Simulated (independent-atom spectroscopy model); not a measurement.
# X-ray reflectivity of Hf / Al₂O₃ / HfO₂ / InP

Calculated: specular X-ray reflectivity by Parratt recursion with Névot-Croce roughness and Henke factors; no beam divergence or background; θ is the grazing angle of incidence, not 2θ. Photon energy 6930.3 eV; layers from the top.

```csv
layer,density (g/cm³),thickness (nm),roughness of its top (nm)
Hf,11.59,4.08,0.99
Al₂O₃,3.85,12.7,0.99
HfO₂,9.58,7.3,0.42
InP,4.81,substrate,0.58
```

(θ (°), log₁₀ R): (0.100, -0.02), (0.150, -0.03), (0.200, -0.04), (0.250, -0.06), (0.300, -0.09), (0.350, -0.15), (0.400, -2.13), (0.450, -0.28), (0.500, -0.43), (0.550, -1.20), (0.600, -1.32), (0.650, -0.95), (0.700, -1.13), (0.750, -1.56), (0.800, -1.86), (0.850, -2.02), (0.900, -2.41), (0.950, -2.45), (1.000, -2.20), (1.050, -2.27), (1.100, -2.72), (1.150, -3.76), (1.200, -3.27), (1.250, -3.06), (1.300, -3.31), (1.350, -4.00), (1.400, -4.90), (1.450, -4.66), (1.500, -4.44), (1.550, -4.02), (1.600, -3.87), (1.650, -4.03), (1.700, -4.42), (1.750, -4.28), (1.800, -3.99), (1.850, -3.96), (1.900, -4.18), (1.950, -4.63), (2.000, -5.14), (2.050, -5.23), (2.100, -5.27), (2.150, -5.34), (2.200, -5.25), (2.250, -5.17), (2.300, -5.15), (2.350, -5.14), (2.400, -5.09), (2.450, -5.07), (2.500, -5.12), (2.550, -5.23)

The reflectivity stays below one half from 0.5° on. Away from its ends the grid shows 7 minima deeper than 0.02 in log₁₀ R, and log₁₀ R is -5.2 at 2.55°.
